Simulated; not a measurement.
Polymorphs of CdTe, each relaxed with PBE in a plane-wave PAW code:

A: CsCl type (Pm-3m)
a = b = c = 3.786 Å, α = β = γ = 90.00°

| atom | site | symmetry | x | y | z |
|---|---|---|---|---|---|
| Cd | 1a | m-3m | 0.0000 | 0.0000 | 0.0000 |
| Te | 1b | m-3m | 0.5000 | 0.5000 | 0.5000 |

B: P3_221
a = b = 4.6188 Å, c = 10.4801 Å, α = β = 90.00°, γ = 120.00°

```csv
atom,site,symmetry,x,y,z
Cd,3a,.2.,0.4981,0.4981,0.0000
Te,3b,.2.,0.4992,0.4992,0.5000
```

C: zinc blende (F-43m)
a = b = c = 6.619 Å, α = β = γ = 90.00°

| atom | site | symmetry | x | y | z |
|---|---|---|---|---|---|
| Cd | 4a | -43m | 0.0000 | 0.0000 | 0.0000 |
| Te | 4c | -43m | 0.2500 | 0.2500 | 0.2500 |

Problem. Put the candidates in order of energy per atom at 0 K, lowest first, for PBE.

Solution. C (+0 meV/atom), B (+106 meV/atom), A (+540 meV/atom)

Problem. Give each one's gap.

Solution. A no gap; B no gap; C 0.58 eV.

Typed or built starts, not in the databases checked: A; B. Not the usual ambient phase: A; B. All cells were relaxed under the symmetry of their starts (and spin orders); stability against distortions was not tested throughout. Scalar-relativistic: spin–orbit coupling is off unless named, which matters more the heavier the elements.

Energies hold the estimated change up to a 700 eV cutoff; steps of a few meV lie near the error of the meshes.

Potentials: the earlier of the program's two PAW sets.
